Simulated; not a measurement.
ZrO2 in space group P4_2/nmc (No. 137; Zr on 2a, O on 4d) at seven volumes, the unnamed program at the r²SCAN level (PAW), shape and atoms relaxed at each. One row is withheld.

```tsv
V (Å³/atom)	P (GPa)	gap on the k-mesh (eV)
10.284	22.21	4.57
10.623	13.37	4.61
10.962	?	?
11.301	-0.01	4.60
11.640	-4.91	4.57
11.979	-8.80	4.55
12.318	-11.88	4.54
```

Question: Fit the shown pressures and predict the withheld one.

Answer: P = (3/2)B₀(x^(7/2) − x^(5/2))[1 + (3/4)(B′ − 4)(x − 1)] with x = (V₀/V)^(2/3). Least squares on the six rows gives V₀ = 11.301 Å³/atom, B₀ = 179 GPa, B′ = 5.92. At V = 10.962, x = 1.0205 and P = 5.97 GPa. The run itself gave 6.03 GPa.

Question: Do the same for the gap.

Answer: A parabola in y = ln(V/V₀) gives E_g = 4.59 + (-0.3)y + (-5)y² eV; at y = -0.0305 that is 4.60 eV. The run gave 4.64 eV, so one smooth curve does not hold; the edges may move to other bands or points.

This is a known high-temperature phase of the composition, computed here at zero temperature and at the pressures in the table. Symmetry was held in the r²SCAN relaxation; whether a distortion lowers the energy is not shown. The run is not spin-polarised. Scalar-relativistic: spin–orbit coupling is off unless named, which matters more the heavier the elements.

Potentials: the later of the program's two PAW sets.
